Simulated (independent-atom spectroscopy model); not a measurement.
**X-ray reflectivity of W / Ni / Si**

Simulated: specular X-ray reflectivity by Parratt recursion with Névot-Croce roughness and Henke factors; no beam divergence or background; θ is the grazing angle of incidence, not 2θ. Photon energy 8047.8 eV; layers from the top.

| layer | density (g/cm³) | thickness (nm) | roughness of its top (nm) |
| --- | --- | --- | --- |
| W | 17.74 | 15.9 | 0.12 |
| Ni | 8.11 | 6.12 | 0.79 |
| Si | 2.33 | substrate | 0.23 |

(θ (°), log₁₀ R): (0.090, -0.01), (0.130, -0.02), (0.170, -0.02), (0.210, -0.03), (0.250, -0.04), (0.290, -0.05), (0.330, -0.06), (0.370, -0.07), (0.410, -0.09), (0.450, -0.12), (0.490, -0.17), (0.530, -0.32), (0.570, -0.67), (0.610, -1.17), (0.650, -1.07), (0.690, -1.06), (0.730, -1.42), (0.770, -2.12), (0.810, -1.74), (0.850, -1.53), (0.890, -1.69), (0.930, -2.15), (0.970, -2.43), (1.010, -2.19), (1.050, -2.15), (1.090, -2.32), (1.130, -2.45), (1.170, -2.43), (1.210, -2.49), (1.250, -2.75), (1.290, -2.95), (1.330, -2.70), (1.370, -2.55), (1.410, -2.65), (1.450, -3.02), (1.490, -3.36), (1.530, -3.04), (1.570, -2.85), (1.610, -2.92), (1.650, -3.22), (1.690, -3.44), (1.730, -3.25), (1.770, -3.14), (1.810, -3.27), (1.850, -3.53), (1.890, -3.54), (1.930, -3.34), (1.970, -3.32), (2.010, -3.52), (2.050, -3.83), (2.090, -3.73), (2.130, -3.50), (2.170, -3.48), (2.210, -3.69), (2.250, -4.00), (2.290, -3.90), (2.330, -3.68), (2.370, -3.68), (2.410, -3.88), (2.450, -4.14)

The reflectivity stays below one half from 0.53° on. Away from its ends the grid shows 10 minima deeper than 0.02 in log₁₀ R, and log₁₀ R is -4.1 at 2.45°.
